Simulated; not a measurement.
CeTaN3 (cubic perovskite), relaxed with r²SCAN (plane waves, PAW): a = b = c = 4.036 Å, α = β = γ = 90.00°.

| Item | Value |
|---|---|
| ΔH_f (eV/atom) | -1.27 |
| B₀ by P(V) fit (GPa) | 232 |

### Question
The same phase is relaxed and computed with PBEsol in the same code. What are the cell and these values now?

### Answer
a = 4.0164 Å, b = 4.0164 Å, c = 4.0164 Å, α = 90.00°, β = 90.00°, γ = 90.00°.

- ΔH_f (eV/atom) = -1.14
- B₀ by P(V) fit (GPa) = 230

Caveat: open 4f shells can settle in a state that is not the lowest. Typed or built starts, not in the databases checked: CeTaN3, cubic perovskite. Began spin-polarised and lost the moments: CeTaN3, cubic perovskite with r²SCAN; CeTaN3, cubic perovskite with PBEsol. Unstable at this level: CeTaN3, cubic perovskite with PBEsol. All cells were relaxed under the symmetry of their starts (and spin orders); stability against distortions was not tested throughout. No Hubbard U is applied. Scalar-relativistic: spin–orbit coupling is off unless named, which matters more the heavier the elements.

Potentials: the later of the program's two PAW sets.

The program is a plane-wave DFT code.

Formation energies count from the lowest solids of the elements computed at the same level, not from gases.
